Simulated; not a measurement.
## Is this In3Ga2P5 stable against decomposition?

Computed with DFT PBE, scalar-relativistic, plane waves, PAW. Settings: cutoff 420 eV, Γ-centred meshes spaced at most about 0.3 Å⁻¹, and about 0.25 Å⁻¹ or finer for metals (2π included), Gaussian smearing. No spin polarisation.

Formation energies are uncorrected and refer to the elements' standard structures at the same level. The references include black phosphorus.

Temperature and zero-point effects are left out. The reference form of P is held partly by dispersion forces, which this level lacks.

The competitors are the elements and 7 reference phases of this chemical system (from databases or known types: GaP, In3Ga, InGa, InGa3, InGaP2, InP, InP3), relaxed at the same level; other known phases may be missing.

The candidate was reached from: In and Ga ordered on rock salt sites.

```cif
data_structure
_symmetry_space_group_name_H-M 'I4/mmm'
_symmetry_Int_Tables_number 139
_cell_length_a 3.8277
_cell_length_b 3.8277
_cell_length_c 26.9679
_cell_angle_alpha 90.000
_cell_angle_beta 90.000
_cell_angle_gamma 90.000
_cell_volume 395.11
loop_
_atom_site_label
_atom_site_type_symbol
_atom_site_symmetry_multiplicity
_atom_site_Wyckoff_symbol
_atom_site_fract_x
_atom_site_fract_y
_atom_site_fract_z
_atom_site_occupancy
In1 In 4 e 0.50000 0.50000 0.19997 1
In2 In 2 b 0.50000 0.50000 0.00000 1
Ga1 Ga 4 e 0.50000 0.50000 0.40153 1
P1 P 4 e 0.50000 0.50000 0.30430 1
P2 P 4 e 0.00000 0.00000 0.40114 1
P3 P 2 a 0.00000 0.00000 0.00000 1
```

Problem. Where does it stand against these competitors?

Solution. Not stable. Its formation energy is 0.030 eV/atom. The lowest competing mixture at this composition is this:

| phase | space group | source | share of atoms | ΔE_f (eV/atom) |
| --- | --- | --- | --- | --- |
| GaP | F-43m (No. 216) | Materials Project | 0.4000 | -0.432 |
| InP | F-43m (No. 216) | Materials Project | 0.6000 | -0.245 |

The mixture lies at -0.320 eV/atom, and the candidate lies 0.35 eV/atom above it. The candidate matches no cell in the subsets of the Crystallography Open Database and the Materials Project at hand. The margin is far too high for a likely synthesis.
